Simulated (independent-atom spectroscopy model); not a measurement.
## X-ray reflectivity of V / TaN / CoSi₂ / Si

Model calculation of the specular X-ray reflectivity by Parratt recursion with Névot-Croce roughness and Henke factors; no beam divergence or background; θ is the grazing angle of incidence, not 2θ. Photon energy 17479.3 eV; layers from the top.

| layer | density (g/cm³) | thickness (nm) | roughness of its top (nm) |
| --- | --- | --- | --- |
| V | 5.49 | 23.4 | 0.52 |
| TaN | 12.72 | 2.7 | 0.59 |
| CoSi₂ | 4.86 | 2.78 | 0.77 |
| Si | 2.33 | substrate | 0.81 |

| θ (°) | log₁₀ R |
| --- | --- |
| 0.07 | -0.01 |
| 0.09 | -0.02 |
| 0.11 | -0.02 |
| 0.13 | -0.04 |
| 0.15 | -0.10 |
| 0.17 | -1.03 |
| 0.19 | -0.50 |
| 0.21 | -1.53 |
| 0.23 | -0.94 |
| 0.25 | -1.07 |
| 0.27 | -1.96 |
| 0.29 | -1.56 |
| 0.31 | -1.49 |
| 0.33 | -2.03 |
| 0.35 | -2.58 |
| 0.37 | -2.02 |
| 0.39 | -2.08 |
| 0.41 | -2.73 |
| 0.43 | -3.00 |
| 0.45 | -2.45 |
| 0.47 | -2.52 |
| 0.49 | -3.19 |
| 0.51 | -3.35 |
| 0.53 | -2.84 |
| 0.55 | -2.95 |
| 0.57 | -3.73 |
| 0.59 | -3.81 |
| 0.61 | -3.31 |
| 0.63 | -3.48 |
| 0.65 | -4.46 |
| 0.67 | -4.46 |
| 0.69 | -3.92 |
| 0.71 | -4.09 |
| 0.73 | -4.66 |
| 0.75 | -4.92 |
| 0.77 | -4.74 |
| 0.79 | -4.58 |
| 0.81 | -4.55 |
| 0.83 | -4.91 |
| 0.85 | -5.84 |

The reflectivity stays below one half from 0.17° on. Away from its ends the grid shows 9 minima deeper than 0.02 in log₁₀ R, and log₁₀ R is -5.8 at 0.85°. Above the critical angle this step would barely resolve the fastest fringes.
